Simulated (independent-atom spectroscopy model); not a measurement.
**Electron backscattering and penetration of YbMgPd**

Material: YbMgPd, density 7.665 g/cm³ (from a cell in the Crystallography Open Database). Monte Carlo simulation with 6000 electron tracks, free-atom Dirac elastic cross sections and the Joy-Luo stopping power; no straggling, secondaries or channelling.

Input settings:

```yaml
task: "sem"
elements: ["Yb", "Mg", "Pd"]
counts: [1, 1, 1]
density: 7.665   # g/cm^3
beam_energy: [3, 15, 25]   # keV
tilt: 70   # deg
```

Beam tilt 70° from the normal.

```
beam (keV)  backscatter coefficient  mean exit energy / beam energy  depth holding 99 % of tracks (nm)  median deposition depth (nm)  radius holding 90 % of exits (nm)
         3                     0.62                            0.78                                 60                            13                                 37
        15                     0.65                            0.84                                700                           170                                380
        25                     0.66                            0.85                               1600                           400                                870
```

Run: 0.67 s of CPU time on 1 thread of Intel(R) Xeon(R) Processor @ 2.60GHz (shared host), peak memory 0.87 GiB.
